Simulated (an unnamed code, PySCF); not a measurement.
Problem. A design asks for orbital gap 8 to 12 eV (M06-2X/def2-TZVP, PySCF); atomisation energy 870 to 1300 kcal/mol (CCSD(T)/CBS(cc-pVTZ,cc-pVQZ) + [CCSDT(Q) - CCSD(T)]/cc-pVDZ + core + X2C, the unnamed code); highest occupied level -9.3 to -7 eV (M06-2X/def2-TZVP, PySCF). Which of the computed substances qualify?

Solution. This is not unique; one that fits is 

```tsv
substance	orbital gap	atomisation energy	highest occupied level	conditions
C5H6 (SMILES C#CC1CC1)	9.99 eV	1143.4 kcal/mol	-8.35 eV	gas phase, geometry B3LYP-D3(BJ)/def2-SVP for the orbital levels and B3LYP-D3(BJ)/def2-TZVP for the atomisation energy; the latter electronic, to ground-state atoms. No spin-orbit coupling
```

Stability and synthesis are not judged here.
